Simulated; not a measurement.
A run. Input:

Input:
```yaml
crystal:
  lattice:
    - [4.7269284533, 0.0, 0.0]
    - [0.0, 4.7269284533, 0.0]
    - [0.0, 0.0, 4.7269284533]
  atoms:
    - { symbol: Lu, position: [0.5, 0.0, 0.5] }
    - { symbol: Lu, position: [0.0, 0.5, 0.5] }
    - { symbol: Lu, position: [0.5, 0.5, 0.0] }
    - { symbol: Sn, position: [0.0, 0.0, 0.0] }
    - { symbol: C, position: [0.5, 0.5, 0.5] }
kpoints:
  mp_grid: { grid: [9, 9, 9] }
hamiltonian:
  xc: r2scan
  pseudopotentials: { kind: paw }
scf:
  occupations: { method: gaussian, width: 0.05 }
relax:
  f_tol: 0.01
  max_steps: 60
  cell: { stress_tol: 0.008 }
output: { eigenvalues: true }
```

Output (shortened):

```
Pseudopotential: Lu, paw, valence charge 25
Pseudopotential: Sn, paw, valence charge 14
Pseudopotential: C, paw, valence charge 4
Functional definition: r2SCAN
Crystal: 5 atoms, lattice volume = 105.618 Å³
Basis set: ecut = 500 eV, 2721 PW (Γ), exchange–correlation on 144×144×144 points (64 copies of the dense FFT grid, shifted against one another)
Bands: 56, of which v1, the nominal top of the filled ones, is band 47 counted from 1 (46 counted from 0)
Symmetry: 48 space group operations
Space group: Pm-3m (ITA 221), of the structure as read, at distance tolerance 4.7e-5 Å
k-points: 35 of 729
SCF iter   1: F=—  HF=-50525.284113 eV  |F-HF|=—  |Δ(HF+E_count)|=         —  Δρ=9.72e-3  dr2=7.74e-2  dr2_τ=1.61e-1  ethr=1.77e-3  ⟨swp⟩=6.0  Hψ=7852  notcnv=0  defer=6
preconditioner: auto → Kerker (q_TF=auto, 2.671 Å⁻¹)
SCF iter   2: F=—  HF=-50525.350550 eV  |F-HF|=—  |Δ(HF+E_count)|=   6.64e-2  Δρ=7.19e-3  dr2=3.06e-2  dr2_τ=9.32e-3  ethr=8.33e-5  ⟨swp⟩=4.0  Hψ=6095  notcnv=0  defer=110
SCF iter   3: F=—  HF=-50525.310682 eV  |F-HF|=—  |Δ(HF+E_count)|=   3.99e-2  Δρ=3.66e-3  dr2=9.23e-3  dr2_τ=3.70e-4  ethr=3.29e-5  ⟨swp⟩=3.8  Hψ=5157  notcnv=0  defer=110
SCF iter   4: F=—  HF=-50525.312748 eV  |F-HF|=—  |Δ(HF+E_count)|=   2.07e-3  Δρ=1.89e-3  dr2=4.53e-3  dr2_τ=6.03e-4  ethr=9.93e-6  ⟨swp⟩=2.0  Hψ=3668  notcnv=0  defer=110
SCF iter   5: F=—  HF=-50525.312085 eV  |F-HF|=—  |Δ(HF+E_count)|=   6.62e-4  Δρ=6.94e-4  dr2=4.89e-4  dr2_τ=8.66e-6  ethr=4.87e-6  ⟨swp⟩=2.0  Hψ=2850  notcnv=0  defer=110
SCF iter   6: F=—  HF=-50525.312030 eV  |F-HF|=—  |Δ(HF+E_count)|=   5.56e-5  Δρ=1.50e-4  dr2=3.75e-5  dr2_τ=8.36e-7  ethr=5.26e-7  ⟨swp⟩=2.0  Hψ=2937  notcnv=0  defer=110
SCF iter   7: F=—  HF=-50525.312034 eV  |F-HF|=—  |Δ(HF+E_count)|=   4.07e-6  Δρ=1.09e-4  dr2=1.23e-5  dr2_τ=2.87e-7  ethr=4.03e-8  ⟨swp⟩=2.0  Hψ=3438  notcnv=0  defer=110
SCF iter   8: F=—  HF=-50525.312034 eV  |F-HF|=—  |Δ(HF+E_count)|=   2.98e-7  Δρ=3.74e-5  dr2=1.91e-6  dr2_τ=8.17e-8  ethr=1.33e-8  ⟨swp⟩=2.0  Hψ=2920  notcnv=0  defer=110
SCF iter  10: F=-50525.312034 eV  HF=-50525.312034 eV  |F-HF|=4.18e-9  |Δ(HF+E_count)|=   1.27e-9  Δρ=2.64e-6  dr2=1.02e-8  dr2_τ=2.47e-10  ethr=1.08e-10  ⟨swp⟩=11.9  Hψ=10762  notcnv=0
SCF 1 converged in 10 iterations: F = -50525.312034 eV  dr2 = 1.02e-8
relax step   1: F+E_penalty+E_count = -50525.31203360 eV  Δ(F+E_penalty+E_count) = +0.000e0 eV  max|allowed force component| = 0.0 eV/Å  Δτ_max = 0.0000 Å  P = -0.037 GPa  Ω = 105.618 Å³  (10 SCF iters, dr2 threshold 1.00e-7 eV, accepted)
Crystal: 5 atoms, lattice volume = 105.537 Å³
iter 1 solved again at ethr=2.02e-8 eV; its pass at ethr=3.10e-3 eV (dr2=1.88e-5 eV) is discarded
SCF iter   1: F=—  HF=-50525.312016 eV  |F-HF|=—  |Δ(HF+E_count)|=         —  Δρ=8.48e-5  dr2=2.01e-5  dr2_τ=3.03e-5  ethr=2.02e-8  ⟨swp⟩=2.0  Hψ=9007  notcnv=0
preconditioner: auto → Kerker (q_TF=auto, 2.671 Å⁻¹)
SCF iter   2: F=—  HF=-50525.312051 eV  |F-HF|=—  |Δ(HF+E_count)|=   3.49e-5  Δρ=4.59e-5  dr2=7.67e-6  dr2_τ=9.12e-8  ethr=2.02e-8  ⟨swp⟩=2.0  Hψ=3599  notcnv=0
SCF iter   3: F=—  HF=-50525.312052 eV  |F-HF|=—  |Δ(HF+E_count)|=   7.75e-7  Δρ=3.00e-5  dr2=8.91e-7  dr2_τ=1.51e-7  ethr=8.25e-9  ⟨swp⟩=2.0  Hψ=3004  notcnv=0
SCF iter   4: F=—  HF=-50525.312051 eV  |F-HF|=—  |Δ(HF+E_count)|=   8.97e-7  Δρ=1.85e-5  dr2=5.31e-7  dr2_τ=1.34e-8  ethr=9.58e-10  ⟨swp⟩=2.5  Hψ=3993  notcnv=0
SCF iter   5: F=—  HF=-50525.312051 eV  |F-HF|=—  |Δ(HF+E_count)|=   8.37e-8  Δρ=6.86e-6  dr2=1.94e-7  dr2_τ=1.59e-8  ethr=5.71e-10  ⟨swp⟩=2.0  Hψ=2994  notcnv=0
SCF iter   6: F=—  HF=-50525.312051 eV  |F-HF|=—  |Δ(HF+E_count)|=   3.62e-8  Δρ=2.01e-6  dr2=1.03e-8  dr2_τ=2.70e-10  ethr=2.09e-10  ⟨swp⟩=2.0  Hψ=3005  notcnv=0
SCF iter   7: F=-50525.312051 eV  HF=-50525.312051 eV  |F-HF|=6.40e-10  |Δ(HF+E_count)|=  8.51e-10  Δρ=1.41e-6  dr2=2.11e-9  dr2_τ=2.10e-10  ethr=3.72e-12  ⟨swp⟩=5.9  Hψ=8714  notcnv=0
SCF 2 converged in 7 iterations: F = -50525.312051 eV  dr2 = 2.11e-9
relax step   2: F+E_penalty+E_count = -50525.31205107 eV  Δ(F+E_penalty+E_count) = -1.747e-5 eV  max|allowed force component| = 0.0 eV/Å  Δτ_max = 0.0000 Å  P = +0.036 GPa  Ω = 105.537 Å³  energy of the carried Pulay correction = +1.724e-5 eV  (7 SCF iters, …
Crystal: 5 atoms, lattice volume = 105.577 Å³
iter 1 solved again at ethr=5.14e-9 eV; its pass at ethr=3.10e-3 eV (dr2=4.78e-6 eV) is discarded
SCF iter   1: F=—  HF=-50525.312038 eV  |F-HF|=—  |Δ(HF+E_count)|=         —  Δρ=4.24e-5  dr2=5.11e-6  dr2_τ=7.45e-6  ethr=5.14e-9  ⟨swp⟩=2.0  Hψ=9012  notcnv=0
preconditioner: auto → Kerker (q_TF=auto, 2.671 Å⁻¹)
SCF iter   2: F=—  HF=-50525.312048 eV  |F-HF|=—  |Δ(HF+E_count)|=   9.29e-6  Δρ=2.30e-5  dr2=1.95e-6  dr2_τ=2.26e-8  ethr=5.14e-9  ⟨swp⟩=2.0  Hψ=3599  notcnv=0
SCF iter   3: F=—  HF=-50525.312047 eV  |F-HF|=—  |Δ(HF+E_count)|=   2.07e-7  Δρ=1.50e-5  dr2=2.20e-7  dr2_τ=3.70e-8  ethr=2.09e-9  ⟨swp⟩=2.0  Hψ=3004  notcnv=0
SCF iter   4: F=—  HF=-50525.312047 eV  |F-HF|=—  |Δ(HF+E_count)|=   2.16e-7  Δρ=9.16e-6  dr2=1.30e-7  dr2_τ=3.17e-9  ethr=2.37e-10  ⟨swp⟩=2.5  Hψ=3993  notcnv=0
SCF iter   5: F=—  HF=-50525.312047 eV  |F-HF|=—  |Δ(HF+E_count)|=   2.05e-8  Δρ=3.40e-6  dr2=4.77e-8  dr2_τ=3.95e-9  ethr=1.40e-10  ⟨swp⟩=2.0  Hψ=2994  notcnv=0
SCF iter   6: F=-50525.312047 eV  HF=-50525.312047 eV  |F-HF|=6.40e-10  |Δ(HF+E_count)|=   8.69e-9  Δρ=1.05e-6  dr2=2.10e-9  dr2_τ=1.02e-10  ethr=3.56e-12  ⟨swp⟩=5.0  Hψ=10588  notcnv=0
SCF 3 converged in 6 iterations: F = -50525.312047 eV  dr2 = 2.10e-9
relax step   3: F+E_penalty+E_count = -50525.31204711 eV  Δ(F+E_penalty+E_count) = +3.969e-6 eV  max|allowed force component| = 0.0 eV/Å  Δτ_max = 0.0000 Å  P = +0.000 GPa  Ω = 105.577 Å³  energy of the carried Pulay correction = +8.716e-6 eV  (6 SCF iters, …
Crystal: 5 atoms, lattice volume = 105.577 Å³
iter 1 solved again at ethr=5.02e-7 eV; its pass at ethr=3.10e-3 eV (dr2=4.67e-4 eV) is discarded
SCF iter   1: F=—  HF=-50525.312049 eV  |F-HF|=—  |Δ(HF+E_count)|=         —  Δρ=6.07e-6  dr2=9.95e-9  dr2_τ=1.08e-8  ethr=5.02e-7  ⟨swp⟩=3.0  Hψ=13928  notcnv=0
preconditioner: auto → Kerker (q_TF=auto, 2.671 Å⁻¹)
SCF iter   2: F=—  HF=-50525.312046 eV  |F-HF|=—  |Δ(HF+E_count)|=   2.85e-6  Δρ=2.57e-6  dr2=3.09e-9  dr2_τ=1.04e-8  ethr=1.07e-11  ⟨swp⟩=5.0  Hψ=7264  notcnv=0
SCF iter   3: F=—  HF=-50525.312046 eV  |F-HF|=—  |Δ(HF+E_count)|=  5.09e-10  Δρ=1.92e-6  dr2=2.03e-9  dr2_τ=1.31e-9  ethr=3.32e-12  ⟨swp⟩=1.0  Hψ=1960  notcnv=0
SCF iter   4: F=—  HF=-50525.312046 eV  |F-HF|=—  |Δ(HF+E_count)|=  2.55e-10  Δρ=4.04e-7  dr2=1.22e-10  dr2_τ=5.30e-11  ethr=2.18e-12  ⟨swp⟩=2.0  Hψ=3599  notcnv=0
SCF iter   5: F=—  HF=-50525.312046 eV  |F-HF|=—  |Δ(HF+E_count)|=  2.18e-10  Δρ=1.07e-6  dr2=3.03e-10  dr2_τ=3.69e-10  ethr=1.00e-12  ⟨swp⟩=2.0  Hψ=3595  notcnv=0
SCF iter   6: F=—  HF=-50525.312046 eV  |F-HF|=—  |Δ(HF+E_count)|=  9.46e-11  Δρ=6.56e-7  dr2=1.13e-10  dr2_τ=1.50e-10  ethr=1.00e-12  ⟨swp⟩=1.0  Hψ=1960  notcnv=0
SCF iter   7: F=—  HF=-50525.312046 eV  |F-HF|=—  |Δ(HF+E_count)|=  6.55e-11  Δρ=3.33e-7  dr2=3.06e-11  dr2_τ=4.22e-11  ethr=1.00e-12  ⟨swp⟩=1.0  Hψ=1960  notcnv=0
SCF iter   8: F=—  HF=-50525.312046 eV  |F-HF|=—  |Δ(HF+E_count)|=    0.00e0  Δρ=2.43e-7  dr2=1.55e-11  dr2_τ=1.90e-11  ethr=1.00e-12  ⟨swp⟩=1.0  Hψ=1960  notcnv=0
SCF iter  10: F=-50525.312046 eV  HF=-50525.312046 eV  |F-HF|=7.28e-12  |Δ(HF+E_count)|=  7.28e-12  Δρ=6.89e-9  dr2=3.28e-14  dr2_τ=2.17e-15  ethr=1.00e-12  ⟨swp⟩=5.2  Hψ=10612  notcnv=0
SCF 4 converged in 10 iterations: F = -50525.312046 eV  dr2 = 3.28e-14
relax step   4: F+E_penalty+E_count = -50525.31204597 eV  Δ(F+E_penalty+E_count) = +1.138e-6 eV  max|allowed force component| = 0.0 eV/Å  Δτ_max = 0.0000 Å  P =  0.000 GPa  Ω = 105.577 Å³  stress off target by 1.12e-4 GPa  SCF on the basis re-selected at this …
basis re-selected at this cell: Δ(F+E_penalty+E_count) = +1.138e-6 eV, ΔP =  0.000 GPa vs the last step
the relaxation is at rest under the 48 symmetry operations that the run kept from its start: a minimum is not shown …
SCF converged after 10 iterations
Free energy (F): -50525.312046 eV
Harris-Foulkes:  -50525.312046 eV  (|F-HF|=7.28e-12)
Internal energy: -50525.308119 eV  (E = F + TS)
E sigma→0 (E₀):  -50525.310083 eV
Entropy (-TS):   -0.003927 eV (-0.785 meV/atom)
Fermi energy:    15.437533 eV
--- Per-component energies (eV) ---
  E_band       = 65.251621
  E_kinetic    = 1541.575192
  E_local      = -20808.507254  (includes V_loc(G=0)·N_el)
  E_nonlocal   = 1701.174541
  E_hartree    = 8956.205208
  E_xc         = -1068.812727
  E_vxc        = -1050.853738  (∫ρ·V_xc dr)
  E_paw        = -26413.577949  (= ΣΔE_a)
  E_vpaw       = 711.635471  (= ΣTr[D̂ρ^β])
  E_aug_tail   = 0.000040  (compensation charges beyond the density's cutoff)
  E_vtau       = 57.816956  (kinetic-family band-sum trace: ∫τ·v_τ [+ j·A + Jᵃ·Aᵃ] dr)
  E_ewald      = -14436.108285
  E_core_change = 2.743115  (= ΣΔE_core)
  E_smearing   = -0.003927  (= −TS)
  E_closure    = 0.000000  (closes the sum)
  Σ components = -50525.312046   (vs F -50525.312046, Δ=0.00e0)
  [band-id]    e_kinetic+e_local+e_nonlocal+2·e_hartree+e_vxc+e_vpaw+e_augmentation_tail+e_vtau = 65.251623   (vs E_band 65.251621, Δ=2.62e-6)
--- Forces (eV/Å), atoms counted from 1 ---
  atom   1  Lu     0.00000000     0.00000000     0.00000000
  atom   2  Lu     0.00000000     0.00000000     0.00000000
  atom   3  Lu     0.00000000     0.00000000     0.00000000
  atom   4  Sn     0.00000000     0.00000000     0.00000000
  atom   5  C      0.00000000     0.00000000     0.00000000
  max |Σ_I F_I| component: 0.0 eV/Å
--- Stress (GPa, compression-positive) ---
       -0.000112       0.000000       0.000000
        0.000000      -0.000112       0.000000
        0.000000       0.000000      -0.000112
  P = ⅓ Tr σ = -0.0001 GPa (-0.001 kbar)
--- Band table (eV; the first three rows and the last of 35) ---
  k-point 0: bands = ["-42.6348", "-42.5847", "-42.5847", "-12.9572", "-12.9572", "-12.9572", "-12.7344", "-12.7344", "-12.7344", "-12.4061", "-12.4061", "-12.4061", "-6.6273", "-6.6273", "-6.6273", "-6.6170", "-6.6170", "3.3809", "6.3422", "10.1097", …
  k-point 1: bands = ["-42.6335", "-42.5860", "-42.5847", "-12.9493", "-12.9493", "-12.9470", "-12.7371", "-12.7371", "-12.7357", "-12.4219", "-12.4118", "-12.4118", "-6.6273", "-6.6266", "-6.6266", "-6.6164", "-6.6161", "3.4642", "6.4044", "10.1098", …
  k-point 2: bands = ["-42.6297", "-42.5898", "-42.5846", "-12.9277", "-12.9277", "-12.9182", "-12.7456", "-12.7456", "-12.7390", "-12.4650", "-12.4266", "-12.4266", "-6.6272", "-6.6247", "-6.6247", "-6.6148", "-6.6140", "3.6898", "6.5701", "10.1039", …
  k-point 34: bands = ["-42.6022", "-42.6007", "-42.6007", "-13.0640", "-12.9769", "-12.9752", "-12.9752", "-12.5915", "-12.5915", "-12.5892", "-12.3091", "-12.3091", "-6.6290", "-6.6290", "-6.6290", "-6.6066", "-6.6066", "5.7069", "7.3775", "10.1236", …
--- Relaxed structure (3 steps of the walk, 3 accepted, 1 SCFs on fresh bases) ---
  F+E_penalty+E_count = -50525.31204597 eV   max|allowed force component| = 0.0 eV/Å   (the final SCF, on the basis selected at the relaxed cell)
  cell:  # Å, volume = 105.5767 Å³
    - [4.726315521316146, 0.0, 0.0]
    - [0.0, 4.726315521316146, 0.0]
    - [0.0, 0.0, 4.726315521316146]
  atoms:
    - { symbol: Lu, position: [0.5, 0.0, 0.5] }
    - { symbol: Lu, position: [0.0, 0.5, 0.5] }
    - { symbol: Lu, position: [0.5, 0.5, 0.0] }
    - { symbol: Sn, position: [0.0, 0.0, 0.0] }
    - { symbol: C, position: [0.5, 0.5, 0.5] }
```

Cost: very roughly 70 core-seconds on shared cores.

The workflow started from a Materials Project entry (that database holds measured and hypothetical structures alike); the Crystallography Open Database copy checked does not list it. Its standing as an ambient phase is unchecked. The cell was relaxed with r²SCAN under the symmetry of its start; whether a distortion lowers the energy is not shown. Spin–orbit coupling is left out wherever it is not named.

Potentials: the later of the program's two PAW sets.

The program is a plane-wave DFT code.
